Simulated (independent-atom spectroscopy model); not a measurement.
Simulated without chemical shifts from Dirac-Slater cross sections, dipole angular factors and TPP-2M paths; analyser transmission is flat. The TPP-2M gap parameter is set to 0, which shortens the paths if the solid is an insulator. Listed are full shells bound by more than 14 eV, with kinetic energy above 150 eV and area above 1 % of the strongest (a doublet is listed only if both partners pass the cuts on binding and kinetic energy, and then whole if its stronger partner passes 1 %); Auger lines and the 2s levels of N, O and F are left out, and shallow levels are bands in real solids. Conditions: photon energy 1253.6 eV, 60° between source and analyser; density 6.159 g/cm³.

Question: Every element of the compound shows at least one peak. Which elements are present, and in what ratio?

```
binding energy (eV)  relative intensity
               18.7                 5.3
               40.4                18.0
               41.9                12.5
               64.5                 2.1
               83.1                0.82
               99.9                22.7
              100.0                 8.4
              103.3                22.6
              103.5                 4.4
              104.0                17.7
              159.5                 4.1
              169.4                 6.3
              358.8                17.4
              378.2                11.4
              573.0               100.0
              576.6                 6.9
              583.4                68.0
              680.2                 2.0
              802.2                 1.7
              820.8                35.3
              870.8                15.1
             1006.0                 8.5
```

In this model the signal per atom, relative to the largest, is 0.169 for the peak at 100.0, 1.00 for the peak at 573.0, 0.908 for the peak at 99.9.

Answer: Ga₂HgTe₄. Assignments: 18.7 Ga 3d, 40.4 Te 4d5/2, 41.9 Te 4d3/2, 64.5 Hg 5p3/2, 83.1 Hg 5p1/2, 99.9 Hg 4f7/2, 100.0 Ga 3p3/2, 103.3 Te 4p, 103.5 Ga 3p1/2, 104.0 Hg 4f5/2, 159.5 Ga 3s, 169.4 Te 4s, 358.8 Hg 4d5/2, 378.2 Hg 4d3/2, 573.0 Te 3d5/2, 576.6 Hg 4p3/2, 583.4 Te 3d3/2, 680.2 Hg 4p1/2, 802.2 Hg 4s, 820.8 Te 3p3/2, 870.8 Te 3p1/2, 1006.0 Te 3s. Intensity over signal per atom gives Ga 8.4/0.169 ≈ 50, Te 100.0/1.00 ≈ 100, Hg 22.7/0.908 ≈ 25, in the ratio 2 : 4 : 1.
